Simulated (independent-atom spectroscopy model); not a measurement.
**X-ray reflectivity of Pt / MgO**

Model calculation of the specular X-ray reflectivity by Parratt recursion with Névot-Croce roughness and Henke factors; no beam divergence or background; θ is the grazing angle of incidence, not 2θ. Photon energy 8047.8 eV; layers from the top.

| layer | density (g/cm³) | thickness (nm) | roughness of its top (nm) |
| --- | --- | --- | --- |
| Pt | 19.86 | 11.6 | 0.31 |
| MgO | 3.58 | substrate | 0.25 |

(θ (°), log₁₀ R): (0.100, -0.02), (0.150, -0.02), (0.200, -0.03), (0.250, -0.04), (0.300, -0.05), (0.350, -0.07), (0.400, -0.09), (0.450, -0.12), (0.500, -0.17), (0.550, -0.27), (0.600, -0.52), (0.650, -1.16), (0.700, -1.54), (0.750, -1.21), (0.800, -1.22), (0.850, -1.48), (0.900, -2.03), (0.950, -2.76), (1.000, -2.22), (1.050, -1.93), (1.100, -1.91), (1.150, -2.07), (1.200, -2.46), (1.250, -3.22), (1.300, -3.28), (1.350, -2.70), (1.400, -2.49), (1.450, -2.49), (1.500, -2.65), (1.550, -3.04), (1.600, -3.84), (1.650, -3.88), (1.700, -3.23), (1.750, -2.99), (1.800, -2.96), (1.850, -3.09), (1.900, -3.41), (1.950, -4.10), (2.000, -4.70), (2.050, -3.80), (2.100, -3.47), (2.150, -3.38), (2.200, -3.46), (2.250, -3.70), (2.300, -4.23), (2.350, -5.60), (2.400, -4.45), (2.450, -3.96), (2.500, -3.79), (2.550, -3.80)

The reflectivity stays below one half from 0.6° on. Away from its ends the grid shows 6 minima deeper than 0.02 in log₁₀ R, and log₁₀ R is -3.8 at 2.55°.
